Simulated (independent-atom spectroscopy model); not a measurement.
# Angle-resolved photoemission from 1.4 nm WSe₂ on MgO

Model calculation of the angle-resolved photoelectron peak ratio of a uniform film on a substrate, with effective attenuation lengths from TPP-2M inelastic mean free paths (nominal band gaps) corrected for elastic scattering by the single-scattering albedo, Dirac-Hartree-Slater cross sections, magic-angle geometry in the dipole approximation. Angles are from the surface normal. Film WSe₂ (9.26 g/cm³) on MgO (3.58 g/cm³), photon energy 1253.6 eV, peaks W 4d5/2 (film) and O 1s (substrate).

Attenuation lengths: 1.43 nm for the film peak in the film, 1.10 nm for the substrate peak in the film and 1.59 nm in the substrate.

The ratio is R = R∞·[1 − exp(−d/(L_f cos θ))]/exp(−d/(L_s cos θ)), with L_f and L_s the first two lengths and R∞ = 0.7733 the ratio of the bulk signals, which holds the third.

| emission angle (°) | film/substrate ratio |
| --- | --- |
| 0 | 1.72 |
| 10 | 1.77 |
| 20 | 1.93 |
| 30 | 2.27 |
| 40 | 2.92 |
| 45 | 3.49 |
| 50 | 4.36 |
| 55 | 5.79 |
